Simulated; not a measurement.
## Vibrations of ThAs (Fm-3m) by finite displacements

```xyz
2
Lattice="0.0000 2.9860 2.9860 2.9860 0.0000 2.9860 2.9860 2.9860 0.0000" Properties=species:S:1:pos:R:3 pbc="T T T"
Th    0.0000    0.0000    0.0000
As    2.9860    2.9860    2.9860
```

The conventional cell has a = 5.972 Å, b = 5.972 Å, c = 5.972 Å, α = 90.00°, β = 90.00°, γ = 90.00°. Around Th (atom 1) lie 6 As at 2.99 Å. Around As (atom 2) lie 6 Th at 2.99 Å.

Level of theory, where no other is named: PBEsol, all-electron LAPW, scalar-relativistic. k mesh 10×10×10, Fermi-Dirac smearing of 0.100 eV, basis error target 1 meV/atom. The lattice is the database's; the atoms were relaxed by PAW.

Atoms are displaced by 0.01 Å in the smallest supercells that hold the wave vectors of a 2×2×2 mesh. Negative values stand for unstable modes.

Problem. What are the phonon energies at the solved wave vectors, in cm⁻¹?

Solution. 

```
                q  point                         modes (cm⁻¹)
0.000 0.000 0.000  Gamma                           192.6 (×3)
0.500 0.000 0.000      L  91.0 (×2), 101.2, 168.7 (×2), 180.8
0.500 0.500 0.000      X   65.8 (×2), 75.0, 179.6, 181.2 (×2)
```

Problem. Is the structure dynamically stable at these wave vectors?

Solution. Yes, no mode is unstable there; wave vectors off this mesh aren't tested.

Problem. How do the optical zone-centre modes decompose, and which are active?

Solution. Point group m-3m: Γ_opt = T1u.

```csv
label,cm⁻¹,activity,mostly
T1u,192.6,IR,As (76 %)
```

In a metal the activity is that of symmetry alone; free carriers screen the infrared modes.

Problem. How well do frozen-core PAW files reproduce these all-electron values?

Solution. With a cutoff of 420 eV and displacements of 0.0025 Å, the r.m.s. difference over the modes is 0.0 cm⁻¹; the largest difference is 168.7 (PAW) against 168.7 cm⁻¹ (LAPW).

Problem. The cell is scaled evenly to 52.449 and 54.046 Å³ (from 53.248), with free atoms relaxed and the shape held. What are the mode Grüneisen parameters γ = −d ln ω/d ln V?

Solution. For the highest mode, 197.7 cm⁻¹ in the small cell and 187.6 in the large one give γ ≈ 1.75. From the change of the dynamical matrix on each mode:

```tsv
point	cm⁻¹	γ
Gamma	192.6	1.75
L	91.0	2.14
L	101.2	2.21
L	168.7	1.56
L	180.8	1.34
X	65.8	0.24
X	75.0	0.36
X	179.6	2.00
X	181.2	1.90
```

Weighted by the modes' heat capacities at 300 K, the mean on this mesh is 1.53; it moves with the q mesh, and a coarse one overweights the zone boundary.

Keep in mind: responses of metals move with mesh and smearing; no spin-orbit coupling on heavy atoms; the frozen-core PAW files of the compared runs were fitted under PBE, their cores solved anew for this functional.

Of two of the runs behind this (PBEsol phonon), the shorter needed 2.5 min of wall time and the longer 13 min, on one thread of Intel Xeon Platinum 8488C (Sapphire Rapids). Launch command: `dft run input.yaml --threads 1 --pin off --max-ram 3072MiB --backend cpu --events-out ev --progress --plain --runs-dir out`. The hosts were shared with other jobs. The program was a development build.
